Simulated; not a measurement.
HfP4Si2:
```xyz
7
Lattice="3.6173 0.0000 0.0000 -1.8086 3.1326 0.0000 0.0000 0.0000 45.0000" Properties=species:S:1:pos:R:3 pbc="T T F"
P      0.0000     2.0884    17.7875
Si     1.8086     1.0442    18.7494
P      1.8086     1.0442    20.9738
Hf     0.0000     0.0000    22.5000
P      0.0000     2.0884    24.0262
Si     0.0000     2.0884    26.2506
P      1.8086     1.0442    27.2125
```
Free-standing layer in the xy plane with vacuum along z and no interaction between images.

Relaxed with PBE. Special points in fractions of this cell's reciprocal vectors: Γ (0.000, 0.000, 0.000); M (0.500, 0.000, 0.000); K (0.333, 0.333, 0.000).

Problem. List the band energies nearest the Fermi level at these points for DFT-PBE with PAW potentials.

Solution. In eV from the Fermi level; about four levels below and three above (degenerate sets whole), none deeper than 8.9 eV; points with the same levels are listed once.

| k | below | above |
|---|---|---|
| Γ | -1.77 -1.77 -1.62 -1.62 -1.43 | 0.54 0.73 0.73 |
| M | -1.88 -1.30 -0.43 -0.34 | 0.92 1.12 1.88 |
| K | -3.62 -3.62 -1.96 -1.74 -1.74 | 1.83 1.83 1.96 |

Space group P-3m1 (MA2Z4 (octahedral core, outer Z over the far inner Z)-type). The layer was typed in or built on a layer type; whether it exists free-standing was not checked. The PBE relaxation kept the symmetry of its start; its stability against distortions is not shown here. No spin polarisation was allowed. Spin–orbit coupling is left out wherever it is not named.

Potentials: the later of the program's two PAW sets.
